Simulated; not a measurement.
SnO2 and its competing phases

The calculation used DFT PBE, scalar-relativistic, plane waves, PAW. All cells share a 420 eV cutoff and Γ-centred k meshes spaced at most about 0.3 Å⁻¹ (2π included). No spin polarisation.

Energies over the elements count from the elements' standard structures at the same level (O₂ as a molecule), with no fitted energy shifts. The references include grey tin.

These are static total energies at zero pressure.

The competitors are the elements and 5 reference phases of this chemical system (from databases or known types: Sn2O, Sn3O, Sn3O4, SnO, SnO2), relaxed at the same level; other known phases may be missing.

The candidate was reached from: SnO2 type (I4_1/amd) distorted into a subgroup, changed on relaxing.

```cif
data_structure
_symmetry_space_group_name_H-M 'I4_1/amd:1'
_symmetry_Int_Tables_number 141
_cell_length_a 4.0523
_cell_length_b 4.0523
_cell_length_c 10.3628
_cell_angle_alpha 90.000
_cell_angle_beta 90.000
_cell_angle_gamma 90.000
_cell_volume 170.17
loop_
_atom_site_label
_atom_site_type_symbol
_atom_site_symmetry_multiplicity
_atom_site_Wyckoff_symbol
_atom_site_fract_x
_atom_site_fract_y
_atom_site_fract_z
_atom_site_occupancy
Sn1 Sn 4 a 0.00000 0.50000 0.25000 1
O1 O 8 e 0.50000 0.50000 0.29759 1
```

Question: Is it stable, and against what?

Answer: Not the lowest form: another structure of the same formula lies lower. Its formation energy is -1.555 eV/atom. The lowest competing phase at this composition is this:

```
phase         space group             source  share of atoms  ΔE_f (eV/atom)
 SnO2  P4_2/mnm (No. 136)  Materials Project          1.0000          -1.612
```

The candidate lies 57 meV/atom above this phase. The same end was reached from a Materials Project cell. It is metastable at best. Whether it is a true minimum wasn't tested by phonons. It has the anatase type.
